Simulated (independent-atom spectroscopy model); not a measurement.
Simulated: angle-resolved photoelectron peak ratio of a uniform film on a substrate, with effective attenuation lengths from TPP-2M inelastic mean free paths (nominal band gaps) corrected for elastic scattering by the single-scattering albedo, Dirac-Hartree-Slater cross sections, magic-angle geometry in the dipole approximation. Angles are from the surface normal. Film Nb₂O₅ (4.49 g/cm³) on GaAs (5.32 g/cm³), photon energy 5414.7 eV, peaks Nb 2p3/2 (film) and As 2p3/2 (substrate).

Attenuation lengths: 4.52 nm for the film peak in the film, 5.85 nm for the substrate peak in the film and 6.23 nm in the substrate.

Question: The model is R = R∞·[1 − exp(−d/(L_f cos θ))]/exp(−d/(L_s cos θ)), with L_f and L_s the lengths of the film and substrate peaks in the film, and R∞ = 1.770 the ratio of the two bulk signals. How thick is the film?

| emission angle (°) | film/substrate ratio |
| --- | --- |
| 0 | 0.553 |
| 10 | 0.562 |
| 20 | 0.592 |
| 30 | 0.647 |
| 40 | 0.741 |
| 45 | 0.810 |
| 50 | 0.903 |
| 55 | 1.03 |

Answer: d = 1.3 nm. At normal emission 1 − exp(−d/L_f) = 0.250 and exp(−d/L_s) = 0.801, which gives R ≈ 0.553.
